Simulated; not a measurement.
In the unnamed program at the r²SCAN level (PAW), YSi2Ru2 in the tetragonal phase (I4/mmm; Y on 2a, Si on 4e, Ru on 4d) relaxes to a = 4.165 Å, c = 9.537 Å. Against the elements it lies at -0.98 eV/atom, with no fitted shifts.

Electronic character: metallic (no gap).

The first step of the workflow began from a Materials Project structure, measured or hypothetical; the Crystallography Open Database files this formula in space group No. 139, but the cells were not matched. Its standing as an ambient phase is unchecked. The cell was relaxed with r²SCAN under the symmetry of its start; whether a distortion lowers the energy is not shown. No spin polarisation was allowed. The references are the lowest solids computed at this level, not always the standard phases. Spin–orbit coupling is left out wherever it is not named.

Potentials: the later of the program's two PAW sets.
